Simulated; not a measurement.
CsCl: computed property card

CsCl:
```
CsCl
1.0
    0.00000     3.52006     3.52006
    3.52006     0.00000     3.52006
    3.52006     3.52006     0.00000
Cs Cl
1 1
Direct
  0.00000   0.00000   0.00000
  0.50000   0.50000   0.50000
```

Space group Fm-3m (No. 225), rock salt; conventional cell a = b = c = 7.0401 Å, α = β = γ = 90.00°.

Method: plane-wave PAW HSE06. Structure relaxed to zero pressure with the same functional. Other levels are named where they apply.

Cell and energy:

```
Property              Value
---------------  ----------
Volume per atom    43.62 Å³
Density          3.20 g/cm³
```

Electronic structure:

```
Item                                                                                  Result
----------------------------  --------------------------------------------------------------
Band gap                                               6.13 eV (smallest direct gap 6.15 eV)
Valence-band maximum                                                                    at X
Conduction-band minimum                                                                 at Γ
Gap with spin–orbit coupling  6.04 eV (at the special points and the edges found without it)
```

Mechanics:

```
Quantity                              Result
----------------------------------  --------
Bulk modulus (Birch–Murnaghan fit)  12.9 GPa
Pressure derivative B′                   5.2
```

Charges:

```
Quantity                     Result
-------------  --------------------
Bader charges  Cs +0.86, Cl -0.86 e
```

The workflow started from a Materials Project entry (that database holds measured and hypothetical structures alike); the Crystallography Open Database files this formula in space group No. 225, but the cells were not matched. It is not the phase usual at ambient conditions (space group No. 221). Symmetry was held in the HSE06 relaxation; its stability against distortions is not shown here. The hybrid was solved on a coarse mesh, the path and, where they were found, the r²SCAN edge points; its band edges are the extreme levels among these. Scalar-relativistic: spin–orbit coupling is off unless named, which matters more the heavier the elements.

Potentials: the earlier of the program's two PAW sets. The files were generated under PBE; for other functionals the program regenerates the frozen cores, and for LDA and PBEsol the local potential too.
